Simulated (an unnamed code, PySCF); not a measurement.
Task: Find candidates with dipole moment 1.2 to 1.8 D (M06-2X/def2-TZVPD, PySCF); atomisation energy 380 to 580 kcal/mol (CCSD(T)/CBS(cc-pV(Q+d)Z,cc-pV(5+d)Z) + [CCSDT(Q) - CCSD(T)]/cc-pV(D+d)Z + core + X2C, the unnamed code).

Result: This is not unique; one that fits is 

```
substance         dipole moment  atomisation energy                                                                                             conditions
----------------  -------------  ------------------  -----------------------------------------------------------------------------------------------------
CH4S (SMILES CS)         1.55 D      475.3 kcal/mol  gas phase, geometry ωB97X-D3(BJ)/def2-TZVP; electronic, to ground-state atoms. No spin-orbit coupling
```

Stability and synthesis are not judged here.
